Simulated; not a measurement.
Consider the following.

CrO2:
```xyz
6
Lattice="4.4039 0.0000 0.0000 0.0000 4.4039 0.0000 0.0000 0.0000 2.9118" Properties=species:S:1:pos:R:3 pbc="T T T"
Cr     0.0000     0.0000     1.4559
Cr     2.2020     2.2020     0.0000
O      0.8685     0.8685     0.0000
O      3.5354     3.5354     0.0000
O      1.3334     3.0705     1.4559
O      3.0705     1.3334     1.4559
```
The run is spin-polarised.

This is the r²SCAN-relaxed structure.

**Question.** All from r²SCAN (plane waves, PAW), unless another level is named. Predict the magnetic order.

**Answer.** ferromagnetic.

Space group P4_2/mnm (rutile). Symmetry was held in the r²SCAN relaxation. The final state is ferromagnetic, chosen from 5 collinear starts compared on coarse meshes (ties went to the first, and starts can fall back to one state), not a proven ground state. Textbook magnetic order: ferromagnetic. Other orbital occupations within this spin state were not tried. No Hubbard U is applied. For itinerant 3d metals, meta-GGAs of the SCAN family and hybrids are commonly reported to give too large moments.

Potentials: the later of the program's two PAW sets.
